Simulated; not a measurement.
Relaxed FeCo (CsCl type):

```xyz
2
Lattice="2.8388 0.0000 0.0000 0.0000 2.8388 0.0000 0.0000 0.0000 2.8388" Properties=species:S:1:pos:R:3 pbc="T T T"
Fe     0.0000     0.0000     0.0000
Co     1.4194     1.4194     1.4194
```

In each cell atom 2 (Co, nearest neighbour Fe at 2.458 Å; its periodic images, 2.8 Å or more away, move with it) moves by s·(-0.577, -0.577, -0.577) (towards the nearest neighbour), the rest being held.

Computed with r2SCAN (plane waves to 500 eV, PAW, scalar-relativistic). k mesh 13×13×13 (Γ-centred), Fermi-Dirac smearing 0.05 eV. The energy includes the smearing's −TS. With partly filled bands, energies and forces of such displacements shift with the k mesh and the smearing. On this mesh the relaxed cell isn't quite at rest: it carries a pressure of 0.1 GPa (compression positive) at the zero of the scan. FeCo was relaxed with its symmetry unable to fall. Relaxed FeCo ends ferromagnetic. The PAW data are the program's earlier set. Other magnetic orders were not checked, so this need not be the ground state. ΔE is measured from the undisplaced structure. The last digit holds for this mesh only.

```
s (Å)   ΔE (meV/cell)
------  -------------
-0.490       withheld
-0.392          707.0
-0.294          376.1
-0.196          161.9
-0.098           39.9
0.000             0.0
0.098            39.9
0.196           161.9
0.294           376.1
0.392           707.0
0.490        withheld
```

Q: Fit an even polynomial form (powers 2, 4, 6) to the given rows and predict ΔE at s = 0.490.

A: Least squares on the 9 given rows: ΔE = (4131)·s² + (1883)·s⁴ + (7636)·s⁶, in meV/cell with s in Å; root-mean-square residual 0.03 meV/cell. At 0.490 the fit gives 1206.1 meV/cell; the calculation gives 1194.5 meV/cell, so the extrapolation is off by 11.6 (+1.0 %). The quadratic term alone would give 991.9 meV/cell.

(A displaced cell: forces are minus the slopes of the energy, force constants its curvatures, and phonons follow from these.)
